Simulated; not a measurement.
FeO (rock salt, space group No. 225) at seven volumes, the unnamed program at the PBEsol level (PAW), scaled uniformly. One row is withheld.

| V (Å³/atom) | P (GPa) |
|---|---|
| 8.705 | 21.42 |
| 8.992 | 14.28 |
| 9.279 | 6.81 |
| 9.566 | -0.02 |
| 9.853 | ? |
| 10.140 | -10.71 |
| 10.427 | -14.82 |

**Question.** Fit the shown pressures and predict the withheld one.

**Answer.** P = (3/2)B₀(x^(7/2) − x^(5/2))[1 + (3/4)(B′ − 4)(x − 1)] with x = (V₀/V)^(2/3). Least squares on the six rows gives V₀ = 9.582 Å³/atom, B₀ = 200 GPa, B′ = 2.66. At V = 9.853, x = 0.9816 and P = -5.37 GPa. The run itself gave -5.81 GPa.

Space group Fm-3m (rock salt). The cell was relaxed with PBEsol under the symmetry of its start. Spin order of the final state: ferromagnetic, chosen from 3 collinear starts compared on coarse meshes (ties went to the first, and starts can fall back to one state), not a proven ground state. Textbook magnetic order: antiferromagnetic. No Hubbard U is applied.

Potentials: the later of the program's two PAW sets.
